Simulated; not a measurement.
Here is the system:

HgSe (zinc blende)

```
CELL_PARAMETERS angstrom
      0.00000     6.25999     6.25999
      3.12999     3.12999     6.25999
      3.12999     3.12999     0.00000
ATOMIC_POSITIONS crystal
  Se 0.00000 0.75000 0.75000
  Se 0.50000 0.75000 0.75000
  Hg 0.00000 0.00000 0.00000
  Hg 0.50000 0.00000 0.00000
```

The atoms are displaced by Q × the pattern below (from a DFPT mode at X = (0.5, 0.5, 0.0), largest move 1; Q in Å), at fixed cell. (q is in reciprocal vectors of the primitive cell; the cell shown is doubled to hold the pattern.)

| atom | x | y | z |
|---|---|---|---|
| Se1 | 0.000 | 0.000 | 1.000 |
| Se2 | 0.000 | 0.000 | -1.000 |

Atoms not listed stay in place.

All values below come from PBE (plane waves to 420 eV, PAW, scalar-relativistic). k mesh 13×13×13 (Γ-centred), Fermi-Dirac smearing 0.05 eV. E stands for the smeared free energy. With partly filled bands, energies and forces of such displacements shift with the k mesh and the smearing. At this level the bands of HgSe touch or barely overlap. HgSe was relaxed with its symmetry unable to fall. Spin-orbit coupling is left out, though Hg is heavy. The relaxed volume of HgSe is well above the measured one; the method has no dispersion term. ΔE is measured from the undisplaced structure.

The scan covers Q from -0.280 to 0.280 Å in 13 points.

Is this a single well or a double well?

A single well with its minimum at or next to zero displacement.

Which space group does the distorted structure have?

P-4m2 (No. 115), lowered from F-43m.

What is the energy change at Q = 0.280 Å?

532 meV/cell.

What harmonic wavenumber does the curvature at Q = 0 give?

153 cm⁻¹.

(A displaced cell: forces are minus the slopes of the energy, force constants its curvatures, and phonons follow from these.)
